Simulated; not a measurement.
The relaxed structure here is a generated cell of TiC: the first start was made by placing the elements on the sites of a structure type, and the end was not matched to a known phase here, so it may be hypothetical. Known forms of TiC include space group No. 225.

One stationary structure of TiC. Space group P6₃/mmc (No. 194), NiAs type. All values below come from PBE (plane waves to 420 eV, PAW, scalar-relativistic).

```cif
data_C2Ti2
_chemical_formula_sum 'Ti2 C2'
_space_group_name_H-M_alt 'P63/mmc'
_space_group_IT_number 194
_space_group_name_Hall '-P 6c 2c'
_cell_length_a 3.04133
_cell_length_b 3.04133
_cell_length_c 5.38115
_cell_angle_alpha 90.000
_cell_angle_beta 90.000
_cell_angle_gamma 120.000
loop_
_atom_site_label
_atom_site_type_symbol
_atom_site_symmetry_multiplicity
_atom_site_Wyckoff_symbol
_atom_site_fract_x
_atom_site_fract_y
_atom_site_fract_z
_atom_site_occupancy
Ti1 Ti 2 a 0.00000 0.00000 0.00000 1
C1 C 2 d 0.66667 0.33333 0.25000 1
```

```json
{
 "volume_per_atom": "10.78 Å³",
 "band_gap": "zero (metallic)",
 "Density of states at the Fermi level": "about 0.25 states/eV/atom (0.05 eV Fermi–Dirac broadening, 18×18×9 k-mesh)",
 "shortest_distances": "C–Ti 2.21 Å; Ti–Ti 2.69 Å; C–C 3.04 Å",
 "k-mesh": "18×18×9"
}
```

Band energies at high-symmetry points (eV from the Fermi level; labels of this space group; no spin-orbit coupling), from −5 eV up to 1.0 eV:

```tsv
point	energies
Γ	-2.15 -2.15 -1.05
M	-3.39 -2.40 -2.32 -1.34 -0.94 0.50
K	-3.95 -3.95 -3.66 -2.41 -2.41 -0.52
A	-2.81 -2.81 -1.10 -1.10 -1.10 -1.10
L	-4.41 -4.41 -1.97 -1.97 -1.35 -1.35 0.68 0.68
H	-3.92 -3.92 -2.43 -2.43 -2.20 -2.20
```

No spin polarisation in the result.

The run could not lose the symmetry of its start, so the end can be a saddle point.
